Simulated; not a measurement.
Q: AlCl$_{3}$ in space group C2/m (No. 12; Al on 4g, Cl on 4i, Cl on 8j) is relaxed with plane-wave PAW LDA. What lattice parameters of the conventional cell result?

A: a = 5.845 Å, b = 10.117 Å, c = 5.989 Å, β = 108.4°.

Q: Give the free coordinates with the occupied sites.

A: In one choice of origin and axes:

```tsv
atom	site	symmetry	x	y	z
Al	4g	2	0.0000	0.1666	0.0000
Cl	4i	m	0.2191	0.0000	0.2332
Cl	8j	1	0.2521	0.3227	0.2312
```

Q: Is it a metal or does it have a gap at this level?

A: A gap of 4.91 eV, indirect.

The first step of the workflow began from a Materials Project structure, measured or hypothetical; the Crystallography Open Database files this formula in space group No. 12, but the cells were not matched. Whether it is the stable phase at ambient conditions was not checked. The cell was relaxed with LDA under the symmetry of its start; phonons on a q-mesh show no instability. A crystal of weakly bound layers computed without a dispersion correction: the cell and the soft elastic constants depend strongly on that.

Potentials: the earlier of the program's two PAW sets. The files were generated under PBE; for other functionals the program regenerates the frozen cores, and for LDA and PBEsol the local potential too.
